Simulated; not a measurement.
SiRu:
Space group P2₁3 (No. 198); a = 4.690 Å, b = 4.690 Å, c = 4.690 Å, α = 90.00°, β = 90.00°, γ = 90.00°

```tsv
atom	site	symmetry	x	y	z
Ru	4a	.3.	0.1311	0.1311	0.1311
Si	4a	.3.	0.8383	0.8383	0.8383
```

Relaxed with PBEsol in a plane-wave PAW code. Indices refer to the conventional cell of P2_13, a = 4.690 Å, b = 4.690 Å, c = 4.690 Å, α = 90.00°, β = 90.00°, γ = 90.00°.

Question: Simulate the powder diffraction pattern (Cu Kα1, λ = 1.54056 Å; lines above 1 %) up to 2θ = 90°.

Answer: Simulated powder pattern, Cu Kα1, λ = 1.54056 Å (kinematic, ideal powder, no thermal factors, no anomalous dispersion; the 30 strongest lines at most, above 1 %, up to 2θ = 90°):

```
2θ (°)  d (Å)  I/Imax (%)          hkl
------  -----  ----------  -----------
26.86   3.316          43        (110)
33.06   2.708          21        (111)
38.36   2.345         2.3        (200)
43.10   2.097         100  (210)+(201)
47.45   1.915          47        (211)
59.04   1.563         1.4        (221)
62.59   1.483         7.5  (310)+(301)
66.02   1.414          13        (311)
69.36   1.354         8.1        (222)
72.63   1.301          12  (302)+(320)
75.84   1.253          24  (312)+(321)
82.14   1.172         8.2        (400)
85.26   1.137         1.2  (410)+(322)
88.35   1.105         6.6  (411)+(330)
```

Symmetry was held in the PBEsol relaxation. The run is not spin-polarised.

Potentials: the later of the program's two PAW sets.
